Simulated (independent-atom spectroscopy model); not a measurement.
X-ray reflectivity of TiSi₂ / Al₂O₃

Calculated: specular X-ray reflectivity by Parratt recursion with Névot-Croce roughness and Henke factors; no beam divergence or background; θ is the grazing angle of incidence, not 2θ. Photon energy 10000 eV; layers from the top.

```
layer  density (g/cm³)  thickness (nm)  roughness of its top (nm)
TiSi₂                4            5.64                       0.61
Al₂O₃             3.95       substrate                       0.98
```

(θ (°), log₁₀ R): (0.100, -0.01), (0.150, -0.02), (0.200, -0.04), (0.250, -0.77), (0.300, -1.38), (0.350, -1.76), (0.400, -2.06), (0.450, -2.31), (0.500, -2.54), (0.550, -2.75), (0.600, -2.95), (0.650, -3.14), (0.700, -3.32), (0.750, -3.49), (0.800, -3.65), (0.850, -3.80), (0.900, -3.94), (0.950, -4.08), (1.000, -4.22), (1.050, -4.35), (1.100, -4.49), (1.150, -4.62), (1.200, -4.76), (1.250, -4.90), (1.300, -5.04), (1.350, -5.17), (1.400, -5.31), (1.450, -5.44), (1.500, -5.57), (1.550, -5.71), (1.600, -5.84), (1.650, -5.97), (1.700, -6.11), (1.750, -6.25), (1.800, -6.39), (1.850, -6.53), (1.900, -6.67), (1.950, -6.81), (2.000, -6.96), (2.050, -7.10), (2.100, -7.25), (2.150, -7.40), (2.200, -7.55), (2.250, -7.70), (2.300, -7.85), (2.350, -8.01), (2.400, -8.17), (2.450, -8.32), (2.500, -8.48), (2.550, -8.65), (2.600, -8.81), (2.650, -8.98)

The reflectivity stays below one half from 0.25° on. Away from its ends the grid shows no minima deeper than 0.02 in log₁₀ R, and log₁₀ R is -9.0 at 2.65°.
